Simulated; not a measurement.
A run. Input:

Input:
```yaml
crystal:
  lattice:
    - [2.4648766876, 0.0, 0.0]
    - [-1.2324383438, 2.1346458287, 0.0]
    - [0.0, 0.0, 6.7540137005]
  atoms:
    - { symbol: C, position: [0.0, 0.0, 0.25] }
    - { symbol: C, position: [0.0, 0.0, 0.75] }
    - { symbol: C, position: [0.3333333333, 0.6666666667, 0.25] }
    - { symbol: C, position: [0.6666666667, 0.3333333333, 0.75] }
kpoints:
  mp_grid: { grid: [19, 19, 6] }
  band_path:
    path:
      - [[0.0, 0.0, 0.0], [0.5, 0.0, 0.0], [0.3333333333, 0.3333333333, 0.0], [0.0, 0.0, 0.0], [0.0, 0.0, 0.5], [0.5, 0.0, 0.5], [0.3333333333, 0.3333333333, 0.5], [0.0, 0.0, 0.5]]  # Γ-M-K-Γ-A-L-H-A
      - [[0.5, 0.0, 0.5], [0.5, 0.0, 0.0]]  # L-M
      - [[0.3333333333, 0.3333333333, 0.5], [0.3333333333, 0.3333333333, 0.0]]  # H-K
    npoints: 12
basis: { xc_grid: 2 }
hamiltonian:
  xc: pbe
  dispersion: d3bj
  pseudopotentials: { paw: { folder: ./paw }, kind: paw }
scf:
  n_extra_bands: 8
  convergence: { dr2_threshold: 0.0000000001 }
  occupations: { method: gaussian, width: 0.05 }
checkpoint: { write: metal.run }
output:
  forces: true
  stress: true
  eigenvalues: true
  cutoff_correction: 700 eV
  dos:
    e_range: [-15.0, 12.0]
    de: 0.05
    nscf_kmesh: { grid: [29, 29, 9] }
    projected: { site_lists: { cell: [C] } }
```

Output (shortened):

```
Pseudopotential: C, paw, valence charge 4
Functional definition: PBE
Crystal: 4 atoms, lattice volume = 35.537 Å³
Basis set: ecut = 420 eV, 665 PW (Γ), exchange–correlation on 36×36×96 points (8 copies of the dense FFT grid, shifted against one another)
Bands: 16, of which v1, the nominal top of the filled ones, is band 8 counted from 1 (7 counted from 0)
Symmetry: 24 space group operations
Space group: P63/mmc (ITA 194), of the structure as read, at distance tolerance 3.3e-5 Å
k-points: 160 of 2166
SCF iter   1: F=—  HF=-1006.487350 eV  |F-HF|=—  |Δ(HF+E_count)|=         —  Δρ=1.28e-1  dr2=5.05e0  ethr=3.10e-3  ⟨swp⟩=5.6  Hψ=12588  notcnv=0  defer=82
preconditioner: auto → none
SCF iter   2: F=—  HF=-1004.655289 eV  |F-HF|=—  |Δ(HF+E_count)|=    1.83e0  Δρ=5.40e-2  dr2=8.54e-1  ethr=3.10e-3  ⟨swp⟩=2.2  Hψ=5889  notcnv=0  defer=459
SCF iter   3: F=—  HF=-1004.338836 eV  |F-HF|=—  |Δ(HF+E_count)|=   3.16e-1  Δρ=4.28e-3  dr2=2.43e-3  ethr=3.10e-3  ⟨swp⟩=2.2  Hψ=4900  notcnv=0  defer=451
SCF iter   4: F=—  HF=-1004.341007 eV  |F-HF|=—  |Δ(HF+E_count)|=   2.17e-3  Δρ=2.83e-4  dr2=4.21e-5  ethr=1.52e-5  ⟨swp⟩=2.4  Hψ=4886  notcnv=0  defer=440
SCF iter   5: F=—  HF=-1004.341058 eV  |F-HF|=—  |Δ(HF+E_count)|=   5.13e-5  Δρ=6.94e-5  dr2=1.12e-6  ethr=2.63e-7  ⟨swp⟩=2.4  Hψ=3386  notcnv=0  defer=440
SCF iter   6: F=—  HF=-1004.341059 eV  |F-HF|=—  |Δ(HF+E_count)|=   7.90e-7  Δρ=4.02e-6  dr2=3.98e-9  ethr=6.99e-9  ⟨swp⟩=2.3  Hψ=3345  notcnv=0  defer=440
SCF iter   7: F=-1004.341059 eV  HF=-1004.341059 eV  |F-HF|=1.17e-11  |Δ(HF+E_count)|=  4.92e-10  Δρ=5.14e-7  dr2=5.23e-11  ethr=1.00e-12  ⟨swp⟩=11.0  Hψ=13611  notcnv=0
SCF 1 converged in 7 iterations: F = -1004.341059 eV  dr2 = 5.23e-11
NSCF: frozen V_eff on 111 k-points
NSCF: frozen V_eff on 425 k-points
SCF converged after 7 iterations
Free energy (F): -1004.341059 eV
Harris-Foulkes:  -1004.341059 eV  (|F-HF|=1.17e-11)
Internal energy: -1004.341059 eV  (E = F + TS)
E sigma→0 (E₀):  -1004.341059 eV
Estimated correction to a cutoff of 700 eV: -0.007596 eV
Fermi energy:    6.969639 eV
--- Per-component energies (eV) ---
  E_band       = -35.174564
  E_kinetic    = 354.279707
  E_local      = -593.291529  (includes V_loc(G=0)·N_el)
  E_nonlocal   = 93.777621
  E_hartree    = 186.439855
  E_xc         = -187.924818
  E_vxc        = -231.443526  (∫ρ·V_xc dr)
  E_paw        = -400.404022  (= ΣΔE_a)
  E_vpaw       = -31.376578  (= ΣTr[D̂ρ^β])
  E_aug_tail   = 0.000066  (compensation charges beyond the density's cutoff)
  E_ewald      = -456.597337
  E_disp       = -0.620601  (pairwise vdW)
  E_smearing   =  0.000000  (= −TS)
  E_closure    = 0.000000  (closes the sum)
  Σ components = -1004.341059   (vs F -1004.341059, Δ=0.00e0)
  [band-id]    e_kinetic+e_local+e_nonlocal+2·e_hartree+e_vxc+e_vpaw+e_augmentation_tail = -35.174530   (vs E_band -35.174564, Δ=3.48e-5)
--- Forces (eV/Å), atoms counted from 1 ---
  atom   1  C      0.00000000     0.00000000     0.00000000
  atom   2  C      0.00000000     0.00000000     0.00000000
  atom   3  C      0.00000000     0.00000000     0.00000000
  atom   4  C      0.00000000     0.00000000     0.00000000
  max |Σ_I F_I| component: 0.00e0 eV/Å
--- Stress (GPa, compression-positive) ---
        0.016074       0.000000       0.000000
        0.000000       0.016074       0.000000
        0.000000       0.000000      -0.019319
  P = ⅓ Tr σ = 0.0043 GPa (0.043 kbar)
--- Band table (eV; the first three rows and the last of 160) ---
  k-point 0: bands = ["-12.7220", "-12.4364", "-1.5635", "0.3380", "3.9126", "3.9126", "3.9295", "3.9295", "11.1640", "15.2751", "15.2751", "15.3236", "15.3236", "17.3271", "18.2698", "18.4708"]
  k-point 1: bands = ["-12.7039", "-12.4567", "-1.4556", "0.1823", "3.9138", "3.9138", "3.9283", "3.9283", "11.4956", "15.2783", "15.2783", "15.3203", "15.3203", "16.6857", "18.2798", "18.4541"]
  k-point 2: bands = ["-12.6539", "-12.5113", "-1.1504", "-0.2143", "3.9169", "3.9169", "3.9252", "3.9252", "12.4146", "15.2806", "15.2866", "15.2866", "15.3111", "15.3111", "18.3116", "18.4121"]
  k-point 159: bands = ["-6.1040", "-6.1040", "-5.2825", "-5.2825", "-3.4940", "-3.4940", "6.4128", "6.4128", "7.4430", "7.4430", "17.1535", "17.1535", "20.4349", "20.4349", "21.2436", "21.2436"]
```

Cost: very roughly 8 core-seconds on shared cores.

Space group P6_3/mmc (graphite). Symmetry was held in the PBE+D3(BJ) relaxation.

Potentials: the earlier of the program's two PAW sets.

The program is a plane-wave DFT code.
